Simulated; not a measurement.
Input:

Input:
```yaml
crystal:
  lattice:
    - [0.0, 3.2502111238, 3.2502111238]
    - [3.2502111238, 0.0, 3.2502111238]
    - [3.2502111238, 3.2502111238, 0.0]
  atoms:
    - { symbol: Bi, position: [0.0, 0.0, 0.0] }
    - { symbol: Te, position: [0.5, 0.5, 0.5] }
kpoints:
  mp_grid: { grid: [11, 11, 11] }
  band_path:
    path:
      - [[0.0, 0.0, 0.0], [0.5, 0.0, 0.5], [0.625, 0.25, 0.625]]  # Γ-X-U
      - [[0.375, 0.375, 0.75], [0.0, 0.0, 0.0], [0.5, 0.5, 0.5], [0.5, 0.25, 0.75], [0.5, 0.0, 0.5]]  # K-Γ-L-W-X
    npoints: 18
basis: { xc_grid: 2 }
hamiltonian:
  xc: pbe
  pseudopotentials: { kind: paw }
scf:
  n_extra_bands: 8
  convergence: { dr2_threshold: 0.0000000001 }
  occupations: { method: gaussian, width: 0.05 }
checkpoint: { write: metal.run }
output:
  forces: true
  stress: true
  eigenvalues: true
  cutoff_correction: 700 eV
  dos:
    e_range: [-15.0, 12.0]
    de: 0.05
    nscf_kmesh: { grid: [17, 17, 17] }
    projected: { site_lists: { cell: [Bi, Te] } }
```

Output (shortened):

```
Pseudopotential: Bi, paw, valence charge 15
Pseudopotential: Te, paw, valence charge 16
Functional definition: PBE
Crystal: 2 atoms, lattice volume = 68.670 Å³
Basis set: ecut = 420 eV, 1363 PW (Γ), exchange–correlation on 64×64×64 points (8 copies of the dense FFT grid, shifted against one another)
Bands: 24, of which v1, the nominal top of the filled ones, is band 16 counted from 1 (15 counted from 0)
Symmetry: 48 space group operations
Space group: Fm-3m (ITA 225), of the structure as read, at distance tolerance 4.1e-5 Å
k-points: 56 of 1331
SCF iter   1: F=—  HF=-19376.654491 eV  |F-HF|=—  |Δ(HF+E_count)|=         —  Δρ=1.04e-3  dr2=1.54e-3  ethr=1.77e-3  ⟨swp⟩=7.4  Hψ=7304  notcnv=0  defer=30
preconditioner: auto → LDOS
SCF iter   2: F=—  HF=-19376.653111 eV  |F-HF|=—  |Δ(HF+E_count)|=   1.38e-3  Δρ=6.37e-4  dr2=2.57e-4  ethr=4.97e-6  ⟨swp⟩=2.0  Hψ=2683  notcnv=0  defer=89
SCF iter   3: F=—  HF=-19376.653022 eV  |F-HF|=—  |Δ(HF+E_count)|=   8.93e-5  Δρ=3.00e-4  dr2=5.73e-5  ethr=8.29e-7  ⟨swp⟩=2.0  Hψ=2021  notcnv=0  defer=89
SCF iter   4: F=—  HF=-19376.652991 eV  |F-HF|=—  |Δ(HF+E_count)|=   3.08e-5  Δρ=4.88e-5  dr2=1.49e-6  ethr=1.85e-7  ⟨swp⟩=2.1  Hψ=1827  notcnv=0  defer=89
SCF iter   5: F=—  HF=-19376.652989 eV  |F-HF|=—  |Δ(HF+E_count)|=   2.21e-6  Δρ=9.67e-6  dr2=7.43e-8  ethr=4.81e-9  ⟨swp⟩=2.0  Hψ=2022  notcnv=0  defer=89
SCF iter   6: F=—  HF=-19376.652989 eV  |F-HF|=—  |Δ(HF+E_count)|=   2.58e-8  Δρ=5.40e-6  dr2=1.78e-8  ethr=2.40e-10  ⟨swp⟩=2.0  Hψ=1741  notcnv=0  defer=89
SCF iter   7: F=—  HF=-19376.652989 eV  |F-HF|=—  |Δ(HF+E_count)|=   7.08e-9  Δρ=8.43e-7  dr2=5.14e-10  ethr=5.75e-11  ⟨swp⟩=2.0  Hψ=1721  notcnv=0  defer=89
SCF iter   8: F=-19376.652989 eV  HF=-19376.652989 eV  |F-HF|=6.91e-11  |Δ(HF+E_count)|=  1.35e-10  Δρ=2.75e-7  dr2=6.22e-11  ethr=1.00e-12  ⟨swp⟩=11.0  Hψ=6949  notcnv=0
SCF 1 converged in 8 iterations: F = -19376.652989 eV  dr2 = 6.22e-11
NSCF: frozen V_eff on 110 k-points
NSCF: frozen V_eff on 165 k-points
SCF converged after 8 iterations
Free energy (F): -19376.652989 eV
Harris-Foulkes:  -19376.652989 eV  (|F-HF|=6.91e-11)
Internal energy: -19376.650832 eV  (E = F + TS)
E sigma→0 (E₀):  -19376.651910 eV
Entropy (-TS):   -0.002157 eV (-1.078 meV/atom)
Estimated correction to a cutoff of 700 eV: -0.002460 eV
Fermi energy:    9.585900 eV
--- Per-component energies (eV) ---
  E_band       = -369.905555
  E_kinetic    = 481.335885
  E_local      = -2783.475055  (includes V_loc(G=0)·N_el)
  E_nonlocal   = 249.882937
  E_hartree    = 1297.904055
  E_xc         = -275.316966
  E_vxc        = -247.926641  (∫ρ·V_xc dr)
  E_paw        = -15325.034701  (= ΣΔE_a)
  E_vpaw       = -665.529636  (= ΣTr[D̂ρ^β])
  E_aug_tail   = -0.000598  (compensation charges beyond the density's cutoff)
  E_ewald      = -3021.946391
  E_smearing   = -0.002157  (= −TS)
  E_closure    =  0.000000  (closes the sum)
  Σ components = -19376.652989   (vs F -19376.652989, Δ=0.00e0)
  [band-id]    e_kinetic+e_local+e_nonlocal+2·e_hartree+e_vxc+e_vpaw+e_augmentation_tail = -369.904997   (vs E_band -369.905555, Δ=5.59e-4)
--- Forces (eV/Å), atoms counted from 1 ---
  atom   1  Bi     0.00000000     0.00000000     0.00000000
  atom   2  Te     0.00000000     0.00000000     0.00000000
  max |Σ_I F_I| component: 0.0 eV/Å
--- Stress (GPa, compression-positive) ---
       -0.001215       0.000000       0.000000
        0.000000      -0.001215       0.000000
        0.000000       0.000000      -0.001215
  P = ⅓ Tr σ = -0.0012 GPa (-0.012 kbar)
--- Band table (eV; the first three rows and the last of 56) ---
  k-point 0: bands = ["-27.6448", "-27.6448", "-27.6440", "-27.6440", "-27.6440", "-13.5421", "-13.5421", "-13.5397", "-13.5397", "-13.5397", "-3.8156", "1.4363", "7.0981", "7.0981", "7.0981", "11.7335", "11.7335", "11.7335", "14.3201", "14.3201", "14.3201", …
  k-point 1: bands = ["-27.6448", "-27.6448", "-27.6440", "-27.6440", "-27.6440", "-13.5424", "-13.5424", "-13.5396", "-13.5393", "-13.5393", "-3.7431", "1.2578", "7.1218", "7.1218", "7.1706", "11.3756", "11.4427", "11.4427", "14.2072", "14.4683", "14.4683", …
  k-point 2: bands = ["-27.6448", "-27.6448", "-27.6439", "-27.6439", "-27.6439", "-13.5434", "-13.5434", "-13.5392", "-13.5380", "-13.5380", "-3.5272", "0.7771", "7.1968", "7.1968", "7.3464", "10.6450", "10.7967", "10.7967", "14.2157", "14.8975", "14.8975", …
  k-point 55: bands = ["-27.6449", "-27.6445", "-27.6437", "-27.6436", "-27.6432", "-13.5513", "-13.5423", "-13.5374", "-13.5357", "-13.5303", "-1.6024", "-1.2147", "4.6376", "4.9515", "7.8771", "9.5122", "13.1572", "13.6006", "14.4145", "15.1489", "19.1191", …
```

Cost: roughly 26 core-seconds on shared cores.

The workflow started from an entry of the Crystallography Open Database (COD), which files this formula under 2 space groups. Its standing as an ambient phase is unchecked. Symmetry was held in the PBE relaxation; whether a distortion lowers the energy is not shown. With an odd number of electrons in the cell and no spin polarisation, the count alone makes it a metal. Scalar-relativistic: spin–orbit coupling is off unless named, which matters more the heavier the elements.

Potentials: the later of the program's two PAW sets.

The program is a plane-wave DFT code.
